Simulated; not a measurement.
An input:

Input:
```yaml
crystal:
  lattice:
    - [6.9301757318, 0.0, 0.0]
    - [0.0, 6.9301757318, 0.0]
    - [0.0, 0.0, 6.9301757318]
  atoms:
    - { symbol: Mg, position: [0.0, 0.0, 0.0] }
    - { symbol: Mg, position: [0.5, 0.0, 0.5] }
    - { symbol: Mg, position: [0.5, 0.5, 0.0] }
    - { symbol: Mg, position: [0.0, 0.5, 0.5] }
    - { symbol: Te, position: [0.3854171278, 0.3854171278, 0.3854171278] }
    - { symbol: Te, position: [0.6145828722, 0.6145828722, 0.6145828722] }
    - { symbol: Te, position: [0.1145828722, 0.6145828722, 0.8854171278] }
    - { symbol: Te, position: [0.8854171278, 0.3854171278, 0.1145828722] }
    - { symbol: Te, position: [0.8854171278, 0.1145828722, 0.6145828722] }
    - { symbol: Te, position: [0.1145828722, 0.8854171278, 0.3854171278] }
    - { symbol: Te, position: [0.6145828722, 0.8854171278, 0.1145828722] }
    - { symbol: Te, position: [0.3854171278, 0.1145828722, 0.8854171278] }
kpoints:
  mp_grid: { grid: [4, 4, 4] }
basis: { xc_grid: 2 }
hamiltonian:
  xc: lda
  pseudopotentials: { kind: paw }
scf:
  occupations: { method: gaussian, width: 0.01 }
relax:
  f_tol: 0.002
  max_steps: 60
  cell: { stress_tol: 0.008 }
output: { eigenvalues: true }
```

**Question.** How many symmetry operations and irreducible k-points will the run report?

**Answer.** 24 operations, 11 of 64 k-points.

**Question.** With a cutoff of 420 eV, how many plane waves at Γ?

**Answer.** 6619.

It took about 110 core-seconds (a rough figure) on shared server cores.

Space group Pa-3. The workflow started from a Materials Project entry (that database holds measured and hypothetical structures alike); the Crystallography Open Database files this formula in space group No. 205, but the cells were not matched. Whether it is the stable phase at ambient conditions was not checked. Symmetry was held in the LDA relaxation; whether a distortion lowers the energy is not shown. Spin–orbit coupling is left out wherever it is not named.

Potentials: the later of the program's two PAW sets.

The program is a plane-wave DFT code.
